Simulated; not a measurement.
Question: Monolayer Ti3N2O2 (M3X2T2 MXene-type, P-3m1 in the vacuum cell, 7 atoms) is relaxed with r²SCAN+D4 in a plane-wave PAW code. What in-plane lattice and thickness result?

Answer: a = 2.987 Å; 6.77 Å between the outermost nuclei.

Electronic character: metallic. Work function: 5.47 eV.

The layer was typed in or built on a layer type; whether it exists free-standing was not checked. Symmetry was held in the r²SCAN+D4 relaxation; its stability against distortions is not shown here. No spin polarisation was allowed. Without spin polarisation and U, an open-shell compound can come out a false metal.

Potentials: the later of the program's two PAW sets.
